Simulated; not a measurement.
Polymorphs of GaAs, each relaxed with plane-wave PAW PBEsol:

A: P6_222
a = b = 4.018 Å, c = 8.782 Å, α = β = 90.00°, γ = 120.00°

```json
[
 {"atom": "Ga", "site": "3d", "symmetry": "222", "x": "0.5000", "y": "0.0000", "z": "0.5000"},
 {"atom": "As", "site": "3c", "symmetry": "222", "x": "0.5000", "y": "0.0000", "z": "0.0000"}
]
```

B: zinc blende (F-43m)
a = 5.659 Å, b = 5.659 Å, c = 5.659 Å, α = 90.00°, β = 90.00°, γ = 90.00°

```
atom  site  symmetry       x       y       z
----  ----  --------  ------  ------  ------
Ga      4a      -43m  0.0000  0.0000  0.0000
As      4c      -43m  0.2500  0.2500  0.2500
```

Question: Order them by energy per atom at 0 K (lowest first) at the level PBEsol.

Answer: B (+0 meV/atom), A (+163 meV/atom)

Question: Give each one's gap.

Answer: A no gap; B 0.42 eV.

Typed or built starts, not in the databases checked: A. Not the usual ambient phase: A. All cells were relaxed under the symmetry of their starts (and spin orders); stability against distortions was not tested throughout. Scalar-relativistic: spin–orbit coupling is off unless named, which matters more the heavier the elements.

Energies hold the estimated change up to a 700 eV cutoff; steps of a few meV lie near the error of the meshes.

Potentials: the earlier of the program's two PAW sets. The files were generated under PBE; for other functionals the program regenerates the frozen cores, and for LDA and PBEsol the local potential too.
